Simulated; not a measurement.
# CsGe, a known structure type with other elements, at an estimated volume

```
Cs Ge
1.0
     3.89239    0.00000    0.00000
     0.00000    3.89239    0.00000
     0.00000    0.00000    3.89239
Cs Ge
1 1
Direct
  0.00000 0.00000 0.00000
  0.50000 0.50000 0.50000
```

The numbers come from plane-wave PAW DFT: r2SCAN, no spin polarisation, 500 eV, 9×9×9 Γ-centred k points, fermi-dirac occupations (width 0.0234 eV). Nothing was relaxed.

**Question.** Is the cell too large or too small?

**Answer.** The pressure is 8.0 GPa (compression positive), so with the atoms held at these fractions the cell would first expand.

**Question.** What do density and ELF say about some of the short contacts?

**Answer.** Cs–Ge at 3.37 Å: least valence density 0.12 e/Å³ and ELF 0.14 there. Cs–Cs at 3.89 Å: least valence density 0.05 e/Å³ and ELF 0.02 there. Ge–Ge at 3.89 Å: least valence density 0.08 e/Å³ and ELF 0.40 there. Both are smooth PAW fields, read partly inside the augmentation spheres.

**Question.** Which element gives electrons and which takes them?

**Answer.** Bader charges in e: Cs +0.52, Ge -0.52. In the mean Cs gives up most and Ge takes most.

**Question.** Is there a gap?

**Answer.** It is a metal, with about 1.5 states/eV a cell as the mean within 0.25 eV of the Fermi level, mostly Ge p (85 %).

**Question.** Is it stable against the elements?

**Answer.** 0.80 eV an atom against the elements' usual phases (free molecules for gases, crystals otherwise, with no correction for O₂ or N₂), so at this geometry it isn't bound against them. Relaxing would lower it.

Origin: a known structure type with other elements, at an estimated volume, so it need not be a known compound.

Run time: the run behind this (2 atoms in its input) needed 11 s (wall time) on one thread (processor not recorded). The program was a development build.
